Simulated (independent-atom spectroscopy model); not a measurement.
**X-ray reflectivity of CeO₂ / SiC**

Model calculation of the specular X-ray reflectivity by Parratt recursion with Névot-Croce roughness and Henke factors; no beam divergence or background; θ is the grazing angle of incidence, not 2θ. Photon energy 6930.3 eV; layers from the top.

```tsv
layer	density (g/cm³)	thickness (nm)	roughness of its top (nm)
CeO₂	6.38	1.95	0.65
SiC	3.21	substrate	0.12
```

(θ (°), log₁₀ R): (0.100, -0.04), (0.150, -0.06), (0.200, -0.08), (0.250, -0.11), (0.300, -0.23), (0.350, -1.00), (0.400, -1.34), (0.450, -1.58), (0.500, -1.77), (0.550, -1.92), (0.600, -2.06), (0.650, -2.18), (0.700, -2.28), (0.750, -2.38), (0.800, -2.48), (0.850, -2.57), (0.900, -2.65), (0.950, -2.74), (1.000, -2.82), (1.050, -2.90), (1.100, -2.98), (1.150, -3.06), (1.200, -3.14), (1.250, -3.22), (1.300, -3.31), (1.350, -3.39), (1.400, -3.47), (1.450, -3.56), (1.500, -3.64), (1.550, -3.73), (1.600, -3.82), (1.650, -3.91), (1.700, -4.00), (1.750, -4.09), (1.800, -4.19), (1.850, -4.29), (1.900, -4.39), (1.950, -4.49), (2.000, -4.60), (2.050, -4.70), (2.100, -4.81), (2.150, -4.92), (2.200, -5.03), (2.250, -5.14), (2.300, -5.25), (2.350, -5.34), (2.400, -5.44), (2.450, -5.52), (2.500, -5.59), (2.550, -5.64)

The reflectivity stays below one half from 0.35° on. Away from its ends the grid shows no minima deeper than 0.02 in log₁₀ R, and log₁₀ R is -5.6 at 2.55°.
